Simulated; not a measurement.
CeNi$_{2}$ (cubic Laves (MgCu2 type), space group No. 227), DFT-PBE with PAW potentials, all energies at zero smearing, with the estimated change up to a 700 eV cutoff added, with one set of potentials and settings (totals compare only within such a set). Cell of 6 atoms (2 Ce, 4 Ni): -36512.327 eV.

| element | reference phase | E (eV/atom) |
|---|---|---|
| Ce | Fm-3m, 1 atoms in the cell | -6575.5970 |
| Ni | Fm-3m, 1 atoms in the cell, spin-polarised | -5839.7239 |

Formation energy per atom, worked out: (-36512.327 − 2×(-6575.5970) − 4×(-5839.7239))/6 = -0.373 eV/atom (-36 kJ per mol of atoms), at 0 K, without zero-point energy or fitted corrections.

Space group Fd-3m (cubic Laves (MgCu2 type)). The workflow started from a Materials Project entry (that database holds measured and hypothetical structures alike); the Crystallography Open Database files this formula in space group No. 227, but the cells were not matched. Whether it is the stable phase at ambient conditions was not checked. The PBE relaxation kept the symmetry of its start; its stability against distortions is not shown here. The workflow began spin-polarised and lost its moments. The 4f shell is in the valence. No Hubbard U is applied. The references are the lowest solids computed at this level, not always the standard phases. Scalar-relativistic: spin–orbit coupling is off unless named, which matters more the heavier the elements.

Potentials: the later of the program's two PAW sets.
